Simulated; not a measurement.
An input:

Input:
```yaml
crystal:
  lattice:
    - [-2.51, 2.51, 2.51]
    - [2.51, -2.51, 2.51]
    - [2.51, 2.51, -2.51]
  atoms:
    - { symbol: Ba, position: [0.0, 0.0, 0.0] }
kpoints:
  mp_grid: { grid: [9, 9, 9] }
basis: { xc_grid: 2 }
hamiltonian:
  xc: pbesol
  pseudopotentials: { paw: { folder: ./paw }, kind: paw }
scf:
  occupations: { method: gaussian, width: 0.1 }
relax:
  f_tol: 0.02
  max_steps: 150
  cell: {}
output: { eigenvalues: true }
```

Task: How many symmetry operations and irreducible k-points will the run report?

Result: 48 operations, 35 of 729 k-points.

Task: With a cutoff of 420 eV, how many plane waves at Γ?

Result: 1253.

It took about 8 core-seconds (a rough figure) on shared server cores.

Space group Im-3m (bcc (W type)). The cell was relaxed with PBEsol under the symmetry of its start. Scalar-relativistic: spin–orbit coupling is off unless named, which matters more the heavier the elements.

Potentials: the earlier of the program's two PAW sets. The files were generated under PBE; for other functionals the program regenerates the frozen cores, and for LDA and PBEsol the local potential too.

The program is a plane-wave DFT code.
